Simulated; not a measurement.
NbN:
```cif
data_NNb
_chemical_formula_sum 'Nb1 N1'
_space_group_name_H-M_alt 'P-6m2'
_space_group_IT_number 187
_space_group_name_Hall 'P -6 2'
_cell_length_a 2.96128
_cell_length_b 2.96128
_cell_length_c 2.88241
_cell_angle_alpha 90.000
_cell_angle_beta 90.000
_cell_angle_gamma 120.000
loop_
_atom_site_label
_atom_site_type_symbol
_atom_site_symmetry_multiplicity
_atom_site_Wyckoff_symbol
_atom_site_fract_x
_atom_site_fract_y
_atom_site_fract_z
_atom_site_occupancy
Nb1 Nb 1 f 0.66667 0.33333 0.50000 1
N1 N 1 c 0.33333 0.66667 0.00000 1
```

Relaxed at zero pressure with PBE (plane waves, PAW).

Q: The volume is raised by 3 % and shape and atoms relax at that volume. What pressure results, and how do the axes share the change?

A: -8.7 GPa; a 1.1 %, b 1.1 %, c 0.9 %; the energy rises by 9 meV/atom.

Q: Give the new structure.

A: 
Space group P-6m2 (No. 187); a = b = 2.993 Å, c = 2.907 Å, α = β = 90.00°, γ = 120.00°

```
atom  site  symmetry       x       y       z
----  ----  --------  ------  ------  ------
Nb      1f      -6m2  0.6667  0.3333  0.5000
N       1c      -6m2  0.3333  0.6667  0.0000
```

The phase is kept; no other phase was compared at this pressure.

The first step of the workflow began from a Materials Project structure, measured or hypothetical; the Crystallography Open Database files this formula in space group No. 187, but the cells were not matched. It is not the phase usual at ambient conditions (space group No. 225). The PBE relaxation kept the symmetry of its start; of distortions, only those at the zone centre were tested. The run is not spin-polarised.

Potentials: the later of the program's two PAW sets.
